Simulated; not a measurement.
Consider the following.

hypothetical Cu (diamond)

```xyz
2
Lattice="0.0000 2.6154 2.6154 2.6154 0.0000 2.6154 2.6154 2.6154 0.0000" Properties=species:S:1:pos:R:3 pbc="T T T"
Cu     1.3077     1.3077     1.3077
Cu     0.0000     0.0000     0.0000
```

This relaxed cell (volume V₀) is scaled evenly in all directions, its shape held. Symmetry pins the atoms to their sites.

The numbers are results of PBEsol (plane waves to 420 eV, PAW, scalar-relativistic), not measurements. k mesh 15×15×15 (Γ-centred), Fermi-Dirac smearing 0.05 eV. The energy includes the smearing's −TS. Compression counts positive. Cu is run without spin polarisation. Cu was placed on the diamond prototype; in this space group it isn't among the measured cells at hand, so it is a hypothetical phase, unless it forms under other conditions; the measured ambient cells at hand have space group No. 225. Cu was relaxed with its symmetry unable to fall. ΔE is measured from the relaxed starting cell.

The scan covers V/V₀ from 0.840 to 1.160 in 13 points.

Q: What is ΔE at V/V₀ = 0.840?

A: 137 meV/atom.

Q: What pressure does the cell carry at V/V₀ = 0.840?

A: 18.3 GPa.

Q: What is ΔE at V/V₀ = 1.160?

A: 72 meV/atom.

(Under strain, the slope of the energy per volume gives the stress and its curvature an elastic modulus.)
